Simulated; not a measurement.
A plane-wave DFT run (scalar-relativistic PAW potentials unless the input names others): input and command.

```yaml
crystal:
  lattice:
    - [3.4843866178, 0.0, 0.0]
    - [-1.7421933089, 3.0175673276, 0.0]
    - [0.0, 0.0, 11.39459163]
  atoms:
    - { symbol: Na, position: [0.66666667, 0.33333333, 0.89388529] }
    - { symbol: Na, position: [0.33333333, 0.66666667, 0.39388529] }
    - { symbol: Tl, position: [0.33333333, 0.66666667, 0.11571903] }
    - { symbol: Tl, position: [0.66666667, 0.33333333, 0.61571903] }
    - { symbol: O, position: [0.0, 0.0, 0.99039568] }
    - { symbol: O, position: [0.0, 0.0, 0.49039568] }
basis:
  ecutwfc: 420
kpoints:
  mp_grid: { grid: [9, 9, 4] }
hamiltonian:
  xc: pbe
scf:
  occupations: { method: gaussian, width: 0.02 }
  max_iter: 60
output:
  forces: true
  eigenvalues: true
  stress: true
relax:
  adjacent_minimum: "off"
  f_tol: 0.005
  max_steps: 1
  cell: { stress_tol: 0.05 }
```

```bash
dft run input.yaml --threads 1 --pin off --max-ram 3072MiB --backend cpu --events-out ev --progress --plain --runs-dir out
```

Abridged log:
```
The last accepted step is kept in <dir> (removed where the run ends without a failure and the disk answers)
Pseudopotentials: kind: paw
Pseudopotential: Na, paw, valence charge 9, recommended cutoff 420 eV (normal)
Pseudopotential: Tl, paw, valence charge 13, recommended cutoff 420 eV (normal)
Pseudopotential: O, paw, valence charge 6, recommended cutoff 420 eV (normal)
Functional definition: PBE
Crystal: 6 atoms, lattice volume = 119.807 Å³
Basis set: ecut = 420 eV, 2325 PW (Γ), exchange–correlation on 48×48×160 points (8 copies of the dense FFT grid, shifted against one another)
Bands: 34, of which v1, the nominal top of the filled ones, is band 28 counted from 1 (27 counted from 0)
Symmetry: 12 space group operations
Space group: P63mc (ITA 186), of the structure as read, at distance tolerance 4.9e-5 Å
k-points: 36 of 324 (time reversal used)
Initial density: superposition of atomic densities (neutral atoms: chi_scale 0, normalization atom), corrected by the library's trained network
Initial wavefunctions: pseudopotential atomic-orbital guess
Functional: x = pbe(κ = 0.804, μ = 0.21951497), c = pbe(β = 0.06672455)
SCF iter   1: F=—  HF=-26996.625133 eV  |F-HF|=—  |Δ(HF+E_count)|=         —  Δρ=2.68e-3  dr2=1.24e-2  ethr=1.77e-3  ⟨swp⟩=6.3  Hψ=5161  notcnv=0
SCF iter   2: F=—  HF=-26996.623772 eV  |F-HF|=—  |Δ(HF+E_count)|=   1.36e-3  Δρ=2.07e-3  dr2=3.74e-3  ethr=2.21e-5  ⟨swp⟩=2.0  Hψ=2005  notcnv=0  defer=64
SCF iter   3: F=—  HF=-26996.623485 eV  |F-HF|=—  |Δ(HF+E_count)|=   2.87e-4  Δρ=7.64e-4  dr2=1.20e-3  ethr=6.68e-6  ⟨swp⟩=2.0  Hψ=1841  notcnv=0  defer=64
SCF iter   4: F=—  HF=-26996.623617 eV  |F-HF|=—  |Δ(HF+E_count)|=   1.32e-4  Δρ=3.30e-4  dr2=2.14e-4  ethr=2.15e-6  ⟨swp⟩=2.0  Hψ=1230  notcnv=0  defer=64
SCF iter   5: F=—  HF=-26996.623673 eV  |F-HF|=—  |Δ(HF+E_count)|=   5.56e-5  Δρ=8.15e-5  dr2=1.47e-5  ethr=3.82e-7  ⟨swp⟩=2.2  Hψ=1515  notcnv=0  defer=64
SCF iter   6: F=—  HF=-26996.623757 eV  |F-HF|=—  |Δ(HF+E_count)|=   8.43e-5  Δρ=1.84e-5  dr2=6.40e-7  ethr=2.62e-8  ⟨swp⟩=2.0  Hψ=2066  notcnv=0  defer=64
SCF iter   7: F=—  HF=-26996.623760 eV  |F-HF|=—  |Δ(HF+E_count)|=   2.65e-6  Δρ=6.26e-6  dr2=4.47e-8  ethr=1.14e-9  ⟨swp⟩=2.2  Hψ=2089  notcnv=0  defer=64
SCF iter   8: F=—  HF=-26996.623760 eV  |F-HF|=—  |Δ(HF+E_count)|=   1.14e-7  Δρ=1.18e-6  dr2=2.09e-9  ethr=7.98e-11  ⟨swp⟩=2.0  Hψ=2158  notcnv=0  defer=64
SCF iter   9: F=—  HF=-26996.623760 eV  |F-HF|=—  |Δ(HF+E_count)|=   5.81e-9  Δρ=2.82e-7  dr2=1.42e-10  ethr=3.74e-12  ⟨swp⟩=2.0  Hψ=2086  notcnv=0  defer=64
SCF iter  10: F=-26996.623760 eV  HF=-26996.623760 eV  |F-HF|=7.28e-12  |Δ(HF+E_count)|=  1.82e-10  Δρ=9.15e-8  dr2=1.31e-11  ethr=1.00e-12  ⟨swp⟩=7.9  Hψ=4474  notcnv=0
SCF 1 converged in 10 iterations: F = -26996.623760 eV  dr2 = 1.31e-11
relax step   1: F+E_penalty+E_count = -26996.62375978 eV  Δ(F+E_penalty+E_count) = +0.000e0 eV  max|allowed force component| = 2.032e-1 eV/Å  Δτ_max = 0.0000 Å  P = +2.203 GPa  Ω = 119.807 Å³  (10 SCF iters, accepted)
Step failed. What follows is not a result of the run: it is the report of the last solve that finished, which converged after 10 SCF iterations.
Free energy (F): -26996.623760 eV
Harris-Foulkes:  -26996.623760 eV  (|F-HF|=7.28e-12)
Internal energy: -26996.623760 eV  (E = F + TS)
E sigma→0 (E₀):  -26996.623760 eV
Fermi energy:    6.165967 eV
--- Forces (eV/Å), atoms counted from 1 ---
  atom   1  Na     0.00000000     0.00000000    -0.09560925
  atom   2  Na     0.00000000     0.00000000    -0.09560925
  atom   3  Tl     0.00000000     0.00000000     0.20315696
  atom   4  Tl     0.00000000     0.00000000     0.20315696
  atom   5  O      0.00000000     0.00000000    -0.10754389
  atom   6  O      0.00000000     0.00000000    -0.10754389
--- Stress (GPa, compression-positive) ---
        2.327077       0.000000       0.000000
        0.000000       2.327077       0.000000
        0.000000       0.000000       1.954924
  P = ⅓ Tr σ = 2.2030 GPa (22.030 kbar)
End of that report.
this run last wrote the structure of step 1 to <dir>
```

**Question.** What is wrong with this input?

**Answer.** The fault is too few relaxation steps (relax.max_steps: 80 → 1, the first being the value of the sound run). Setting it back cures it. The log, from which this was withheld above, says: «Error: variable-cell relaxation did not converge after 1 steps: max|allowed force component| = 2.03e-1 eV/Å (threshold 5.0e-3), largest principal stress residual = 2.33e0 GPa on the free part of the cell (threshold 5.0e-2). Raise `relax.max_steps` over both its present limit and 1, loosen the thresholds …» The run stopped without converging. A reference run from the same start on usual settings converged, and the end of its own relaxation has pressure 0.03 GPa, largest force 0.001 eV/Å, gap on the mesh 1.03 eV.

One of the runs behind this (6 atoms in its input), lasted 17 s of wall time on one thread (processor not recorded). The program was a development build.
